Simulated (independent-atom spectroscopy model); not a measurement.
**X-ray reflectivity of In₂O₃ / GaAs**

Simulated: specular X-ray reflectivity by Parratt recursion with Névot-Croce roughness and Henke factors; no beam divergence or background; θ is the grazing angle of incidence, not 2θ. Photon energy 17479.3 eV; layers from the top.

```
layer  density (g/cm³)  thickness (nm)  roughness of its top (nm)
In₂O₃             6.83            4.38                       0.19
 GaAs             5.32       substrate                       0.28
```

(θ (°), log₁₀ R): (0.100, -0.02), (0.150, -0.32), (0.200, -1.09), (0.250, -1.56), (0.300, -1.97), (0.350, -2.37), (0.400, -2.76), (0.450, -3.11), (0.500, -3.33), (0.550, -3.41), (0.600, -3.46), (0.650, -3.52), (0.700, -3.64), (0.750, -3.79), (0.800, -4.00), (0.850, -4.22), (0.900, -4.43), (0.950, -4.55), (1.000, -4.58), (1.050, -4.58), (1.100, -4.60), (1.150, -4.66), (1.200, -4.77), (1.250, -4.92), (1.300, -5.09), (1.350, -5.25), (1.400, -5.36), (1.450, -5.39), (1.500, -5.39), (1.550, -5.41), (1.600, -5.45), (1.650, -5.54), (1.700, -5.66), (1.750, -5.79), (1.800, -5.93), (1.850, -6.03), (1.900, -6.08), (1.950, -6.10), (2.000, -6.12), (2.050, -6.16), (2.100, -6.23), (2.150, -6.33), (2.200, -6.45), (2.250, -6.56), (2.300, -6.66), (2.350, -6.72), (2.400, -6.76), (2.450, -6.80), (2.500, -6.84), (2.550, -6.91)

The reflectivity stays below one half from 0.15° on. Away from its ends the grid shows no minima deeper than 0.02 in log₁₀ R, and log₁₀ R is -6.9 at 2.55°.
